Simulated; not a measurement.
Unnamed-code input:

Unnamed-code input:
```yaml
crystal:
  lattice:
    - [5.1243828089, 0.0, 0.0]
    - [-2.5621914045, 4.4378456913, 0.0]
    - [0.0, 0.0, 8.4567041316]
  atoms:
    - { symbol: Cs, position: [0.3333333333, 0.6666666667, 0.25] }
    - { symbol: Cs, position: [0.6666666667, 0.3333333333, 0.75] }
kpoints:
  mp_grid: { grid: [9, 9, 5] }
basis: { xc_grid: 2 }
hamiltonian:
  xc: lda
  pseudopotentials: { kind: paw }
scf:
  occupations: { method: gaussian, width: 0.1 }
relax:
  f_tol: 0.01
  max_steps: 60
  cell: { stress_tol: 0.004 }
output: { eigenvalues: true }
```

Output (shortened):

```
Relaxation: its limit of steps is 60 (relax.max_steps)
Pseudopotentials: kind: paw
Pseudopotential: Cs, paw, valence charge 9
Functional definition: SPW92
Crystal: 2 atoms, lattice volume = 192.316 Å³
Basis set: ecut = 420 eV, 3803 PW (Γ), exchange–correlation on 72×72×120 points (8 copies of the dense FFT grid, shifted against one another)
Bands: 13, of which v1, the nominal top of the filled ones, is band 9 counted from 1 (8 counted from 0)
Symmetry: 24 space group operations
Space group: P63/mmc (ITA 194), of the structure as read, at distance tolerance 5.8e-5 Å
k-points: 36 of 405
PAW frozen core: Cs, regenerated for the run's functional, and the local potential with it
Initial wavefunctions: pseudopotential atomic-orbital guess
Eigensolver: davidson
Functional: x = slater, c = lda
SCF iter   1: F=—  HF=-11009.746017 eV  |F-HF|=—  |Δ(HF+E_count)|=         —  Δρ=2.12e-3  dr2=5.34e-3  ethr=1.77e-3  ⟨swp⟩=6.6  Hψ=3103  notcnv=0
all-band conjugate gradients solve this SCF's bands
preconditioner: auto → Kerker (q_TF=auto, 1.838 Å⁻¹)
SCF iter   2: F=—  HF=-11009.744044 eV  |F-HF|=—  |Δ(HF+E_count)|=   1.97e-3  Δρ=1.15e-3  dr2=1.58e-3  ethr=2.97e-5  ⟨swp⟩=2.2  Hψ=1067  notcnv=0
SCF iter   3: F=—  HF=-11009.743924 eV  |F-HF|=—  |Δ(HF+E_count)|=   1.19e-4  Δρ=1.65e-4  dr2=8.67e-5  ethr=8.76e-6  ⟨swp⟩=2.4  Hψ=774  notcnv=0
SCF iter   4: F=—  HF=-11009.743937 eV  |F-HF|=—  |Δ(HF+E_count)|=   1.29e-5  Δρ=5.68e-5  dr2=1.45e-5  ethr=4.82e-7  ⟨swp⟩=1.8  Hψ=509  notcnv=0
SCF iter   5: F=—  HF=-11009.743943 eV  |F-HF|=—  |Δ(HF+E_count)|=   5.35e-6  Δρ=2.03e-5  dr2=2.01e-6  ethr=8.08e-8  ⟨swp⟩=1.8  Hψ=503  notcnv=0
SCF iter   6: F=-11009.743943 eV  HF=-11009.743943 eV  |F-HF|=2.44e-8  |Δ(HF+E_count)|=   2.72e-7  Δρ=4.82e-6  dr2=5.32e-8  ethr=5.56e-10  ⟨swp⟩=4.7  Hψ=2589  notcnv=0
SCF 1 converged in 6 iterations: F = -11009.743943 eV  dr2 = 5.32e-8
relax step   1: F+E_penalty+E_count = -11009.74394304 eV  Δ(F+E_penalty+E_count) = +0.000e0 eV  max|allowed force component| = 3.759e-18 eV/Å  Δτ_max = 0.0000 Å  P = +0.003 GPa  Ω = 192.316 Å³  (6 SCF iters, dr2 threshold 1.00e-7 eV, accepted)
density extrapolation: transplant  |δρ|_rms = 2.453e-3 e/Å³  SAD shift = 5.012e-5 e/Å³
Crystal: 2 atoms, lattice volume = 192.337 Å³
Initial density: handed on by an earlier stage of this run
Initial wavefunctions: those handed on with the density
iter 1 solved again at ethr=1.83e-9 eV; its pass at ethr=3.10e-3 eV (dr2=3.30e-7 eV) is discarded
SCF iter   1: F=—  HF=-11009.743947 eV  |F-HF|=—  |Δ(HF+E_count)|=         —  Δρ=5.07e-6  dr2=6.18e-8  ethr=1.83e-9  ⟨swp⟩=2.1  Hψ=3574  notcnv=0
preconditioner: auto → Kerker (q_TF=auto, 1.838 Å⁻¹)
SCF iter   2: F=—  HF=-11009.743947 eV  |F-HF|=—  |Δ(HF+E_count)|=   1.21e-8  Δρ=3.26e-6  dr2=3.23e-8  ethr=3.43e-10  ⟨swp⟩=1.9  Hψ=623  notcnv=0
SCF iter   3: F=—  HF=-11009.743947 eV  |F-HF|=—  |Δ(HF+E_count)|=   1.16e-8  Δρ=7.35e-7  dr2=1.74e-9  ethr=1.80e-10  ⟨swp⟩=2.1  Hψ=616  notcnv=0
SCF iter   4: F=—  HF=-11009.743947 eV  |F-HF|=—  |Δ(HF+E_count)|=  2.58e-10  Δρ=2.22e-7  dr2=2.57e-10  ethr=9.67e-12  ⟨swp⟩=1.9  Hψ=653  notcnv=0
SCF iter   5: F=-11009.743947 eV  HF=-11009.743947 eV  |F-HF|=1.64e-11  |Δ(HF+E_count)|=  7.64e-11  Δρ=8.34e-8  dr2=2.65e-11  ethr=1.00e-12  ⟨swp⟩=4.0  Hψ=1580  notcnv=0
SCF 2 converged in 5 iterations: F = -11009.743947 eV  dr2 = 2.65e-11
relax step   2: F+E_penalty+E_count = -11009.74394675 eV  Δ(F+E_penalty+E_count) = -3.714e-6 eV  max|allowed force component| = 9.252e-18 eV/Å  Δτ_max = 0.0000 Å  P = +0.003 GPa  Ω = 192.337 Å³  energy of the carried Pulay correction = -4.407e-8 eV  (5 SCF iters, dr2 threshold 1.73e-10 eV, accepted)
density extrapolation: transplant  |δρ|_rms = 2.452e-3 e/Å³  SAD shift = 6.329e-4 e/Å³
Crystal: 2 atoms, lattice volume = 192.580 Å³
Basis set: ecut = 420 eV, 3791 PW (Γ), exchange–correlation on 72×72×120 points (8 copies of the dense FFT grid, shifted against one another)
iter 1 solved again at ethr=2.35e-7 eV; its pass at ethr=3.10e-3 eV (dr2=4.23e-5 eV) is discarded
SCF iter   1: F=—  HF=-11009.743991 eV  |F-HF|=—  |Δ(HF+E_count)|=         —  Δρ=1.12e-5  dr2=3.62e-7  ethr=2.35e-7  ⟨swp⟩=2.5  Hψ=3768  notcnv=0
preconditioner: auto → Kerker (q_TF=auto, 1.838 Å⁻¹)
SCF iter   2: F=—  HF=-11009.743970 eV  |F-HF|=—  |Δ(HF+E_count)|=   2.19e-5  Δρ=6.80e-6  dr2=1.87e-7  ethr=2.01e-9  ⟨swp⟩=1.7  Hψ=663  notcnv=0
SCF iter   3: F=—  HF=-11009.743970 eV  |F-HF|=—  |Δ(HF+E_count)|=   7.00e-9  Δρ=1.66e-6  dr2=1.47e-8  ethr=1.04e-9  ⟨swp⟩=2.0  Hψ=710  notcnv=0
SCF iter   4: F=—  HF=-11009.743970 eV  |F-HF|=—  |Δ(HF+E_count)|=   1.87e-9  Δρ=6.91e-7  dr2=1.62e-9  ethr=8.16e-11  ⟨swp⟩=1.9  Hψ=703  notcnv=0
SCF iter   5: F=-11009.743970 eV  HF=-11009.743970 eV  |F-HF|=1.82e-11  |Δ(HF+E_count)|=  5.77e-10  Δρ=1.67e-7  dr2=1.42e-10  ethr=1.00e-12  ⟨swp⟩=3.0  Hψ=1827  notcnv=0
SCF 3 converged in 5 iterations: F = -11009.743970 eV  dr2 = 1.42e-10
relax step   3: F+E_penalty+E_count = -11009.74396961 eV  Δ(F+E_penalty+E_count) = -2.286e-5 eV  max|allowed force component| = 5.060e-18 eV/Å  Δτ_max = 0.0000 Å  P = -0.001 GPa  Ω = 192.580 Å³  energy of the carried Pulay correction = -5.554e-7 eV  (5 SCF iters, dr2 threshold 1.45e-10 eV, accepted)
Crystal: 2 atoms, lattice volume = 192.580 Å³
Initial wavefunctions: pseudopotential atomic-orbital guess (no wavefunctions were taken with the density)
iter 1 solved again at ethr=5.00e-8 eV; its pass at ethr=3.10e-3 eV (dr2=8.99e-6 eV) is discarded
SCF iter   1: F=—  HF=-11009.743994 eV  |F-HF|=—  |Δ(HF+E_count)|=         —  Δρ=4.33e-7  dr2=1.74e-10  ethr=5.00e-8  ⟨swp⟩=4.0  Hψ=4791  notcnv=0
preconditioner: auto → Kerker (q_TF=auto, 1.838 Å⁻¹)
SCF iter   2: F=—  HF=-11009.743970 eV  |F-HF|=—  |Δ(HF+E_count)|=   2.38e-5  Δρ=2.48e-7  dr2=1.10e-10  ethr=9.64e-13 (applied; sched 1.00e-12)  ⟨swp⟩=3.6  Hψ=1159  notcnv=0
SCF iter   3: F=—  HF=-11009.743970 eV  |F-HF|=—  |Δ(HF+E_count)|=  1.11e-10  Δρ=1.45e-7  dr2=5.70e-11  ethr=6.09e-13 (applied; sched 1.00e-12)  ⟨swp⟩=1.0  Hψ=468  notcnv=0
SCF iter   4: F=—  HF=-11009.743970 eV  |F-HF|=—  |Δ(HF+E_count)|=  3.09e-11  Δρ=8.47e-8  dr2=8.03e-12  ethr=3.17e-13 (applied; sched 1.00e-12)  ⟨swp⟩=2.1  Hψ=723  notcnv=0
SCF iter   5: F=—  HF=-11009.743970 eV  |F-HF|=—  |Δ(HF+E_count)|=  9.09e-12  Δρ=4.52e-8  dr2=2.79e-12  ethr=4.46e-14 (applied; sched 1.00e-12)  ⟨swp⟩=2.1  Hψ=560  notcnv=0
SCF iter   6: F=—  HF=-11009.743970 eV  |F-HF|=—  |Δ(HF+E_count)|=  9.09e-12  Δρ=2.09e-8  dr2=7.85e-13  ethr=1.55e-14 (applied; sched 1.00e-12)  ⟨swp⟩=1.0  Hψ=468  notcnv=0
SCF iter   7: F=-11009.743970 eV  HF=-11009.743970 eV  |F-HF|=7.28e-12  |Δ(HF+E_count)|=    0.00e0  Δρ=4.11e-9  dr2=3.78e-14  ethr=1.00e-12  ⟨swp⟩=3.7  Hψ=2104  notcnv=0
SCF 4 converged in 7 iterations: F = -11009.743970 eV  dr2 = 3.78e-14
relax step   4: F+E_penalty+E_count = -11009.74397021 eV  Δ(F+E_penalty+E_count) = -6.016e-7 eV  max|allowed force component| = 5.349e-18 eV/Å  Δτ_max = 0.0000 Å  P = -0.001 GPa  Ω = 192.580 Å³  stress off target by 1.60e-3 GPa  SCF on the basis re-selected at this cell (its energy is not comparable with the rows above)  (7 SCF iters)
basis re-selected at this cell: Δ(F+E_penalty+E_count) = -6.016e-7 eV, ΔP = +0.000 GPa vs the last step
the relaxation is at rest under the 24 symmetry operations that the run kept from its start: a minimum is not shown …
SCF converged after 7 iterations
Stability not checked (too_few_readings)
Free energy (F): -11009.743970 eV
Harris-Foulkes:  -11009.743970 eV  (|F-HF|=7.28e-12)
Internal energy: -11009.734403 eV  (E = F + TS)
E sigma→0 (E₀):  -11009.739187 eV
Entropy (-TS):   -0.009567 eV (-4.783 meV/atom)
Fermi energy:    2.809673 eV
--- Per-component energies (eV) ---
  E_band       = -172.244068
  E_kinetic    = 282.504611
  E_local      = -724.977037  (includes V_loc(G=0)·N_el)
  E_nonlocal   = 65.560697
  E_hartree    = 250.496271
  E_xc         = -342.860322
  E_vxc        = -249.624765  (∫ρ·V_xc dr)
  E_paw        = -9806.039031  (= ΣΔE_a)
  E_vpaw       = -46.700109  (= ΣTr[D̂ρ^β])
  E_aug_tail   = -0.000002  (compensation charges beyond the density's cutoff)
  E_ewald      = -734.960703
  E_core_change = 0.541113  (= ΣΔE_core)
  E_smearing   = -0.009567  (= −TS)
  E_closure    = 0.000000  (closes the sum)
  Σ components = -11009.743970   (vs F -11009.743970, Δ=0.00e0)
  [band-id]    e_kinetic+e_local+e_nonlocal+2·e_hartree+e_vxc+e_vpaw+e_augmentation_tail = -172.244063   (vs E_band -172.244068, Δ=5.04e-6)
--- Forces (eV/Å), atoms counted from 1 ---
  atom   1  Cs     0.00000000     0.00000000     0.00000000
  atom   2  Cs     0.00000000     0.00000000     0.00000000
  max |Σ_I F_I| component: 1.73e-18 eV/Å
--- Stress (GPa, compression-positive) ---
       -0.000695       0.000000       0.000000
        0.000000      -0.000695       0.000000
        0.000000       0.000000      -0.001599
  P = ⅓ Tr σ = -0.0010 GPa (-0.010 kbar)
  The stress holds the Pulay correction. Without it, at fixed plane waves, as pw.x and ABINIT print it: P = -0.0013 GPa
  The stress includes an estimate of the error left by incomplete SCF convergence (largest component  0.0000 GPa; it does not cover the PAW one-centre terms).
--- Band table (eV; the first three rows and the last of 36) ---
  k-point 0: bands = ["-20.9924", "-20.9786", "-7.8702", "-7.6517", "-7.6517", "-7.6217", "-7.6195", "-7.6195", "0.9346", "2.6634", "3.8217", "5.2364", "5.2531"]
  k-point 1: bands = ["-20.9910", "-20.9799", "-7.8476", "-7.6486", "-7.6486", "-7.6467", "-7.6226", "-7.6226", "1.0605", "2.4228", "3.9519", "5.0650", "5.2211"]
  k-point 2: bands = ["-20.9876", "-20.9834", "-7.7876", "-7.7109", "-7.6406", "-7.6406", "-7.6307", "-7.6307", "1.4134", "1.9168", "4.2615", "4.6714", "5.2223"]
  k-point 35: bands = ["-20.9746", "-20.9746", "-7.8166", "-7.8166", "-7.7835", "-7.7608", "-7.6702", "-7.6702", "3.6201", "3.6257", "3.6257", "3.6572", "4.1064"]
  band table: 13 of 13 bands, residual norms ≤ 1.0e-3 eV
--- Relaxed structure (3 steps of the walk, 3 accepted, 1 SCFs on fresh bases) ---
  F+E_penalty+E_count = -11009.74397021 eV   max|allowed force component| = 5.349e-18 eV/Å   (the final SCF, on the basis selected at the relaxed cell)
to start a new deck from the relaxed geometry:
  cell:  # Å, volume = 192.5799 Å³
    - [5.13322450359745, 2.8917210487275184e-11, 0.0]
    - [-2.566612251823768, 4.445502823429698, 0.0]
    - [0.0, 0.0, 8.439171256397389]
  atoms:
    - { symbol: Cs, position: [0.3333333333333333, 0.6666666666666665, 0.24999999999999997] }
    - { symbol: Cs, position: [0.6666666666666665, 0.3333333333333332, 0.75] }
```

Cost: roughly 22 core-seconds on shared cores.

Space group P6_3/mmc (hcp (Mg type)). The workflow started from a Materials Project entry (that database holds measured and hypothetical structures alike); the Crystallography Open Database copy checked does not list it. It is not the phase usual at ambient conditions (space group No. 229). Symmetry was held in the LDA relaxation; its stability against distortions is not shown here. Scalar-relativistic: spin–orbit coupling is off unless named, which matters more the heavier the elements.

Potentials: the later of the program's two PAW sets.

The unnamed code is a plane-wave DFT program.
